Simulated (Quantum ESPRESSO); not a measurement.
# Quadrupole interaction in CsICl2 (changed cell)

```
CsCl2I
1.0
    3.21556     1.85651     4.06295
   -3.21556     1.85651     4.06295
    0.00000    -3.71301     4.06295
Cs I Cl
1 1 2
Direct
  0.00000   0.00000   0.00000
  0.50000   0.50000   0.50000
  0.71026   0.71026   0.71026
  0.28974   0.28974   0.28974
```
The cell was made here from a computed Materials Project entry: strained by -2 % along the unique axis and by +1 % across it, atoms relaxed (PBE without dispersion, pw.x of a modified build of Quantum ESPRESSO, symmetry kept). The parent is CsICl2 in R-3m; whether this form has been observed was not checked. Stability against distortions was not tested.

Convention: |Vzz| is the largest principal value, η_Q = (Vxx − Vyy)/Vzz, |C_Q| = |eQVzz/h|. Cores are frozen. Against all-electron runs on small test molecules, this scheme's |Vzz| missed by −3 to −9 % on Cl. Cs, I had no test against all-electron runs. Spin–orbit coupling is left out, a limit on Cs, I.

Quadrupole moments taken as inputs (sizes, barn, from the tables of PySCF and pymatgen): ¹³³Cs 0.00343, ¹²⁷I 0.696, ³⁵Cl 0.0817.

Q: What do the calculations give at each independent site (field gradients by the PAW reconstruction of the field gradient on a scalar-relativistic PBE ground state (Quantum ESPRESSO, JTH datasets), 25 Ha, k-mesh 5×5×5 through Γ)?

A: 
| site | site symmetry | Vzz (a.u.) | η_Q | ∣C_Q∣ (MHz) |
|---|---|---|---|---|
| Cs (atom 1) | -3m | 0.151 | 0.00 | 0.12 (¹³³Cs) |
| I (atom 2) | -3m | 17.775 | 0.00 | 2910 (¹²⁷I) |
| Cl (atoms 3, 4) | 3m | 2.244 | 0.00 | 43.1 (³⁵Cl) |
